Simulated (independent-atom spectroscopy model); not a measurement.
Calculated thin-foil intensities (RBEB ionisation, xraylib yields and rates) for an ideal detector. Only a fixed set of main lines is modelled (Kα, Kβ; from Sc Lℓ, Lη, Lα, Lβ1-4,6,15, Lγ1-3; from Gd Mα and Mβ, which are rough), and Siegbahn partners within 80 eV are merged at their weighted mean. Lines under 0.5 % are left out. Conditions: 60 keV beam, spectrum up to 20 keV.

Q: Every element of the compound shows at least one peak. Which elements are present, and in what ratio?

| energy (keV) | relative intensity |
| --- | --- |
| 0.677 | 100.0 |
| 0.743 | 2.9 |
| 0.760 | 0.73 |
| 0.851 | 38.6 |
| 0.868 | 10.6 |
| 0.940 | 2.0 |
| 1.482 | 3.4 |
| 1.542 | 1.3 |
| 1.694 | 84.4 |
| 1.752 | 36.1 |
| 1.823 | 4.9 |
| 2.051 | 0.55 |
| 7.472 | 31.0 |
| 8.265 | 4.2 |
| 13.375 | 33.3 |
| 14.958 | 5.2 |
| 15.185 | 0.59 |

In this model the signal per atom, relative to the largest, is 0.592 for the peak at 0.677, 0.914 for the peak at 0.851, 1.00 for the peak at 1.694.

A: Rb₂NiF₄. Assignments: 0.677 F Kα1,2, 0.743 Ni Lℓ, 0.760 Ni Lη, 0.851 Ni Lα1,2, 0.868 Ni Lβ1, 0.940 Ni Lβ3,4, 1.482 Rb Lℓ, 1.542 Rb Lη, 1.694 Rb Lα1,2, 1.752 Rb Lβ1, 1.823 Rb Lβ3,4, 2.051 Rb Lγ2,3, 7.472 Ni Kα1,2, 8.265 Ni Kβ1,3, 13.375 Rb Kα1,2, 14.958 Rb Kβ1,3, 15.185 Rb Kβ2. Intensity over signal per atom gives F 100.0/0.592 ≈ 170, Ni 38.6/0.914 ≈ 42, Rb 84.4/1.00 ≈ 84, in the ratio 4 : 1 : 2.
